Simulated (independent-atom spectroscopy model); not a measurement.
**Electron backscattering and penetration of TlSn₂Br₅**

Material: TlSn₂Br₅, density 5.386 g/cm³ (from a DFT-relaxed cell). Monte Carlo simulation with 6000 electron tracks, free-atom Dirac elastic cross sections and the Joy-Luo stopping power; no straggling, secondaries or channelling.

Beam tilt 70° from the normal.

| beam (keV) | backscatter coefficient | mean exit energy / beam energy | depth holding 99 % of tracks (nm) | median deposition depth (nm) | radius holding 90 % of exits (nm) |
| --- | --- | --- | --- | --- | --- |
| 3 | 0.61 | 0.79 | 86 | 18 | 52 |
| 7 | 0.63 | 0.82 | 300 | 71 | 170 |
| 20 | 0.65 | 0.84 | 1600 | 390 | 870 |

Run: 0.71 s of CPU time on 1 thread of Intel(R) Xeon(R) Processor @ 2.60GHz (shared host), peak memory 0.87 GiB.
